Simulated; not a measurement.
PbS (rock salt, Fm-3m) at seven volumes, PBE (plane waves, PAW), scaled uniformly. One row is withheld.

```csv
V (Å³/atom),P (GPa),gap on the k-mesh (eV)
24.677,6.11,0.13
25.490,?,?
26.304,1.72,0.39
27.118,0.00,0.49
27.931,-1.46,0.58
28.745,-2.71,0.67
29.558,-3.77,0.74
```

Task: Fit the shown pressures and predict the withheld one.

Result: P = (3/2)B₀(x^(7/2) − x^(5/2))[1 + (3/4)(B′ − 4)(x − 1)] with x = (V₀/V)^(2/3). Least squares on the six rows gives V₀ = 27.119 Å³/atom, B₀ = 52.7 GPa, B′ = 4.34. At V = 25.490, x = 1.0422 and P = 3.74 GPa. The run itself gave 3.74 GPa.

Task: Do the same for the gap.

Result: A parabola in y = ln(V/V₀) gives E_g = 0.49 + (3.3)y + (-5)y² eV; at y = -0.0619 that is 0.27 eV. The run gave 0.27 eV.

The PBE relaxation kept the symmetry of its start. Spin–orbit coupling is left out wherever it is not named.

Potentials: the later of the program's two PAW sets.
